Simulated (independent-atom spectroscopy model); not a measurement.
## X-ray reflectivity of ZnSe / Si

Calculated: specular X-ray reflectivity by Parratt recursion with Névot-Croce roughness and Henke factors; no beam divergence or background; θ is the grazing angle of incidence, not 2θ. Photon energy 17479.3 eV; layers from the top.

```
layer  density (g/cm³)  thickness (nm)  roughness of its top (nm)
 ZnSe             4.77            3.14                       0.33
   Si             2.33       substrate                       0.16
```

(θ (°), log₁₀ R): (0.100, -0.07), (0.150, -1.18), (0.200, -1.59), (0.250, -1.90), (0.300, -2.19), (0.350, -2.46), (0.400, -2.74), (0.450, -3.05), (0.500, -3.38), (0.550, -3.77), (0.600, -4.23), (0.650, -4.70), (0.700, -4.82), (0.750, -4.65), (0.800, -4.52), (0.850, -4.46), (0.900, -4.47), (0.950, -4.53), (1.000, -4.64), (1.050, -4.80), (1.100, -5.01), (1.150, -5.29), (1.200, -5.67), (1.250, -6.27), (1.300, -7.57), (1.350, -6.79), (1.400, -6.24), (1.450, -6.01), (1.500, -5.90), (1.550, -5.88), (1.600, -5.92), (1.650, -6.01), (1.700, -6.15), (1.750, -6.34), (1.800, -6.59), (1.850, -6.91), (1.900, -7.27), (1.950, -7.48), (2.000, -7.37), (2.050, -7.19), (2.100, -7.08), (2.150, -7.02), (2.200, -7.02), (2.250, -7.06), (2.300, -7.14), (2.350, -7.25), (2.400, -7.38), (2.450, -7.53), (2.500, -7.67), (2.550, -7.79), (2.600, -7.85), (2.650, -7.88), (2.700, -7.89), (2.750, -7.90), (2.800, -7.92), (2.850, -7.96), (2.900, -8.01), (2.950, -8.08), (3.000, -8.16), (3.050, -8.24)

The reflectivity stays below one half from 0.15° on. Away from its ends the grid shows 3 minima deeper than 0.02 in log₁₀ R, and log₁₀ R is -8.2 at 3.05°.
